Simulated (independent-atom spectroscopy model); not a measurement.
Model calculation of the refractive index n = 1 − δ + i β from Henke atomic scattering factors, independent atoms; the tables cover 30 eV to 30 keV.

The intended calculation: BaPbO₃, density 8.426 g/cm³, photon energy 2293.2 eV.

Q: This was typed. What does the program do?

```yaml
formula: Ba3PbO
density: 8.426   # g/cm3
photon_energy: 2293.2   # eV
```

A: It runs and returns δ = 2.200e-04, β = 5.354e-05. The atom counts were typed in reverse order, Ba₃PbO for BaPbO₃. The sound input gives δ = 2.127e-04 and β = 4.344e-05.
